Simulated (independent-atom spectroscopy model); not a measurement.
**X-ray reflectivity of CaF₂ / WSe₂ / In₂O₃ / IrO₂ / Al₂O₃**

Simulated: specular X-ray reflectivity by Parratt recursion with Névot-Croce roughness and Henke factors; no beam divergence or background; θ is the grazing angle of incidence, not 2θ. Photon energy 17479.3 eV; layers from the top.

| layer | density (g/cm³) | thickness (nm) | roughness of its top (nm) |
| --- | --- | --- | --- |
| CaF₂ | 3.08 | 13.9 | 0.74 |
| WSe₂ | 8.79 | 15.2 | 0.27 |
| In₂O₃ | 6.13 | 4.39 | 0.29 |
| IrO₂ | 11 | 12.6 | 0.72 |
| Al₂O₃ | 3.95 | substrate | 0.46 |

(θ (°), log₁₀ R): (0.060, 0.00), (0.070, -0.01), (0.080, -0.01), (0.090, -0.01), (0.100, -0.01), (0.110, -0.02), (0.120, -0.03), (0.130, -0.05), (0.140, -0.10), (0.150, -0.19), (0.160, -0.25), (0.170, -0.27), (0.180, -0.43), (0.190, -0.80), (0.200, -0.44), (0.210, -0.64), (0.220, -1.49), (0.230, -1.83), (0.240, -1.54), (0.250, -1.82), (0.260, -2.11), (0.270, -1.84), (0.280, -1.49), (0.290, -1.40), (0.300, -1.63), (0.310, -2.46), (0.320, -2.67), (0.330, -1.94), (0.340, -1.88), (0.350, -2.15), (0.360, -2.70), (0.370, -2.99), (0.380, -2.81), (0.390, -2.65), (0.400, -2.59), (0.410, -2.77), (0.420, -3.64), (0.430, -3.41), (0.440, -2.64), (0.450, -2.46)

The reflectivity stays below one half from 0.18° on. Away from its ends the grid shows 6 minima deeper than 0.02 in log₁₀ R, and log₁₀ R is -2.5 at 0.45°.
